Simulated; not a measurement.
An input:

Input:
```yaml
crystal:
  lattice:
    - [5.7715975333, 3.4400087815, 0.0]
    - [-5.7715975333, 3.4400087815, 0.0]
    - [-5.703259495, 0.0, 5.9380711632]
  atoms:
    - { symbol: Ti, position: [0.2644596581, 0.2644596581, 0.5] }
    - { symbol: Ti, position: [0.7355403419, 0.7355403419, 0.5] }
    - { symbol: Ti, position: [0.2558140879, 0.7441859121, 0.0103761335] }
    - { symbol: Ti, position: [0.7441859121, 0.2558140879, 0.9896238665] }
    - { symbol: Ti, position: [0.0, 0.0, 0.0] }
    - { symbol: S, position: [0.541155897, 0.458844103, 0.3326735342] }
    - { symbol: S, position: [0.458844103, 0.541155897, 0.6673264658] }
    - { symbol: S, position: [0.4573235975, 0.0410757303, 0.1696736081] }
    - { symbol: S, position: [0.5426764025, 0.9589242697, 0.8303263919] }
    - { symbol: S, position: [0.0410757303, 0.4573235975, 0.8303263919] }
    - { symbol: S, position: [0.9589242697, 0.5426764025, 0.1696736081] }
    - { symbol: S, position: [0.0353979352, 0.9646020648, 0.3304681708] }
    - { symbol: S, position: [0.9646020648, 0.0353979352, 0.6695318292] }
kpoints:
  mp_grid: { grid: [8, 8, 7] }
  band_path:
    path:
      - [[0.0, 0.0, 0.0], [0.4207371973, 0.4207371973, 0.0]]  # Γ-C
      - [[-0.4207371973, 0.5792628027, 0.0], [-0.5, 0.5, 0.0], [0.0, 0.0, 0.0], [-0.5, 0.5, 0.5], [-0.2549215907, 0.7450784093, 0.5]]  # C_2-Y_2-Γ-M_2-D
      - [[0.2549215907, 0.2549215907, 0.5], [0.0, 0.0, 0.5], [0.0, 0.0, 0.0]]  # D_2-A-Γ
      - [[0.0, 0.5, 0.5], [0.0, 0.0, 0.0], [0.0, 0.5, 0.0]]  # L_2-Γ-V_2
    npoints: 7
hamiltonian:
  xc: r2scan
  pseudopotentials: { kind: paw }
scf:
  n_extra_bands: 26
  convergence: { dr2_threshold: 0.0000000001 }
  occupations: { method: gaussian, width: 0.05 }
checkpoint: { write: metal.run }
output:
  forces: true
  stress: true
  eigenvalues: true
  cutoff_correction: 700 eV
  dos:
    e_range: [-15.0, 12.0]
    de: 0.05
    nscf_kmesh: { grid: [12, 12, 11] }
    projected: { site_lists: { cell: [S, Ti] } }
```

Q: How many symmetry operations and irreducible k-points will the run report?

A: 4 operations, 129 of 448 k-points.

Q: With a cutoff of 500 eV, how many plane waves at Γ?

A: 6017.

It took very roughly 23 core-minutes on shared server cores.

Space group C2/m. The first step of the workflow began from a Materials Project structure, measured or hypothetical; the Crystallography Open Database copy checked does not list it. Its standing as an ambient phase is unchecked. The cell was relaxed with r²SCAN under the symmetry of its start; its stability against distortions is not shown here. The run is not spin-polarised.

Potentials: the later of the program's two PAW sets.

The program is a plane-wave DFT code.
